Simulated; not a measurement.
Two states of FeP

```xyz
4
Lattice="5.0225 2.5113 2.5113 2.5113 5.0225 2.5113 2.5113 2.5113 5.0225" Properties=species:S:1:pos:R:3 pbc="T T T"
Fe    0.0000    0.0000    0.0000
Fe    5.0225    5.0225    5.0225
P     2.5113    2.5113    2.5113
P     7.5338    7.5338    7.5338
```

The numbers come from plane-wave PAW DFT: PBEsol, with U_eff = 1.94 eV on Fe d (all-electron-ortho-atomic projectors), 420 eV, 6×6×6 Γ-centred k points, gaussian occupations (width 0.062 eV). Nothing was relaxed.

State A: Fe1 up, Fe2 down (collinear spin). State B: Fe1 up, Fe2 up (collinear spin).

Compare the two self-consistent states.

State B is lower by 19.7 meV an atom at zero smearing.

| state | free energy (meV/atom) | largest moment in a small sphere (μB) | net moment (μB/cell) | gap on mesh (eV) | pressure (GPa) | largest force (eV/Å) |
| --- | --- | --- | --- | --- | --- | --- |
| A | 19.4 | 3.21 | 0.06 | metal | -8.8 | 0.05 |
| B | 0.0 | 2.93 | 5.90 | metal | -11.9 | 0.02 |

Origin: a known structure type with other elements, at an estimated volume, so it need not be a known compound. Caveats: the k mesh is coarse if the cell is a metal; atoms or cell far from equilibrium.

Of two timed runs behind this (inputs of 4 atoms), the shorter took 1.7 min of wall time and the longer 2.3 min, on one thread (processor not recorded). The program was a development build.
